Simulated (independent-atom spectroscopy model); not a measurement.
Mixture-rule values, computed from tabulated elemental coefficients (Elam et al. 2002): photoabsorption, coherent and incoherent scattering.

Q: What fraction of a narrow beam of 356 keV photons passes 3.0 mm of Th₇S₁₂ (density 7.725 g/cm³)?

A: The formula mass is 2009 g/mol (xraylib weights).

| element | atoms | mass fraction | μ/ρ (cm²/g) | product |
| --- | --- | --- | --- | --- |
| Th | 7 | 0.8084 | 0.3483 | 0.2816 |
| S | 12 | 0.1916 | 0.1016 | 0.01945 |

The sum is μ/ρ = 0.3010 cm²/g, so μ = 2.325 cm⁻¹ and the transmission is exp(−μt) = 0.498.
